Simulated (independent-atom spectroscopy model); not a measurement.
X-ray reflectivity of InSb / Al₂O₃

Simulated: specular X-ray reflectivity by Parratt recursion with Névot-Croce roughness and Henke factors; no beam divergence or background; θ is the grazing angle of incidence, not 2θ. Photon energy 8047.8 eV; layers from the top.

```tsv
layer	density (g/cm³)	thickness (nm)	roughness of its top (nm)
InSb	5.27	1.89	0.28
Al₂O₃	3.95	substrate	0.63
```

```
θ (°)  log₁₀ R
  0.1    -0.02
 0.15    -0.03
  0.2    -0.05
 0.25    -0.07
  0.3    -0.58
 0.35    -1.18
  0.4    -1.53
 0.45    -1.80
  0.5    -2.01
 0.55    -2.19
  0.6    -2.35
 0.65    -2.49
  0.7    -2.62
 0.75    -2.74
  0.8    -2.85
 0.85    -2.95
  0.9    -3.05
 0.95    -3.14
    1    -3.23
 1.05    -3.32
  1.1    -3.40
 1.15    -3.49
  1.2    -3.57
 1.25    -3.65
  1.3    -3.72
 1.35    -3.80
  1.4    -3.88
 1.45    -3.95
  1.5    -4.03
 1.55    -4.10
  1.6    -4.18
 1.65    -4.25
  1.7    -4.32
 1.75    -4.39
  1.8    -4.46
 1.85    -4.53
  1.9    -4.59
 1.95    -4.66
    2    -4.72
 2.05    -4.78
  2.1    -4.84
 2.15    -4.90
  2.2    -4.96
 2.25    -5.02
  2.3    -5.07
 2.35    -5.13
  2.4    -5.18
 2.45    -5.23
  2.5    -5.28
 2.55    -5.34
```

The reflectivity stays below one half from 0.3° on. Away from its ends the grid shows no minima deeper than 0.02 in log₁₀ R, and log₁₀ R is -5.3 at 2.55°.
